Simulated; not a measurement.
NaTl2MoF6:
```
NaTl2MoF6
1.0
    0.00000     4.30037     4.30037
    4.30037     0.00000     4.30037
    4.30037     4.30037     0.00000
Na Tl Mo F
1 2 1 6
Direct
  0.50000   0.50000   0.50000
  0.75000   0.75000   0.75000
  0.25000   0.25000   0.25000
  0.00000   0.00000   0.00000
  0.76103   0.23897   0.76103
  0.23897   0.76103   0.23897
  0.76103   0.23897   0.23897
  0.23897   0.76103   0.76103
  0.76103   0.76103   0.23897
  0.23897   0.23897   0.76103
```
The run started spin-polarised and ended ferromagnetic, with 3.0 μB per cell.

Relaxed with r²SCAN. Special points in fractions of this cell's reciprocal vectors: Γ (0.000, 0.000, 0.000); X (0.500, 0.000, 0.500); U (0.625, 0.250, 0.625); K (0.375, 0.375, 0.750); L (0.500, 0.500, 0.500); W (0.500, 0.250, 0.750).

Question: List the band energies nearest the valence-band maximum at these points for DFT-r²SCAN with PAW potentials.

Answer: In eV from the valence-band maximum; about four levels below and three above (degenerate sets whole), none deeper than 8.9 eV; points with the same levels are listed once.

```csv
k,below,above
Γ ↑,-4.50 -0.17 -0.17 -0.17,4.20 4.20 4.26 4.26 4.26
X ↑,-3.17 -0.13 0.00 0.00,1.72 3.10 3.10
U ↑,-3.24 -0.10 -0.03 -0.01,2.07 3.00 3.28
L ↑,-3.42 -0.12 -0.06 -0.06,3.35 3.36 3.84 3.84
W ↑,-3.27 -3.27 -0.06 -0.06 0.00,2.32 2.36 4.09 4.09
Γ ↓,-4.50 -4.44 -4.44 -4.44,3.10 3.10 3.10
X ↓,-4.80 -4.80 -4.41 -3.22 -3.08,1.85 3.10 3.12 3.12
U ↓,-4.72 -4.50 -3.22 -3.13,2.19 2.89 3.08
L ↓,-4.65 -4.65 -4.60 -3.60 -3.34,2.74 3.14 3.14
W ↓,-4.59 -4.59 -3.15 -3.15,2.43 2.49 3.06 3.06
```

Space group Fm-3m. The workflow started from a Materials Project entry (that database holds measured and hypothetical structures alike); the Crystallography Open Database files this formula in space group No. 225, but the cells were not matched. Whether it is the stable phase at ambient conditions was not checked. Symmetry was held in the r²SCAN relaxation; its stability against distortions is not shown here. The final state is ferromagnetic, chosen from 3 collinear starts compared on coarse meshes (ties went to the first, and starts can fall back to one state), not a proven ground state. Other orbital occupations within this spin state were not tried. No Hubbard U is applied. Scalar-relativistic: spin–orbit coupling is off unless named, which matters more the heavier the elements.

Potentials: the later of the program's two PAW sets.
